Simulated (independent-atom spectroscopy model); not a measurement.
Angle-resolved photoemission from 4.9 nm Nb on InP

Simulated: angle-resolved photoelectron peak ratio of a uniform film on a substrate, with effective attenuation lengths from TPP-2M inelastic mean free paths (nominal band gaps) corrected for elastic scattering by the single-scattering albedo, Dirac-Hartree-Slater cross sections, magic-angle geometry in the dipole approximation. Angles are from the surface normal. Film Nb (8.13 g/cm³) on InP (4.81 g/cm³), photon energy 1486.7 eV, peaks Nb 3p3/2 (film) and In 3d5/2 (substrate).

Attenuation lengths: 1.62 nm for the film peak in the film, 1.52 nm for the substrate peak in the film and 1.98 nm in the substrate.

The ratio is R = R∞·[1 − exp(−d/(L_f cos θ))]/exp(−d/(L_s cos θ)), with L_f and L_s the first two lengths and R∞ = 0.9230 the ratio of the bulk signals, which holds the third.

```tsv
emission angle (°)	film/substrate ratio
0	22.3
10	23.5
20	27.6
30	37.4
40	61.6
45	88.0
50	140
55	257
```
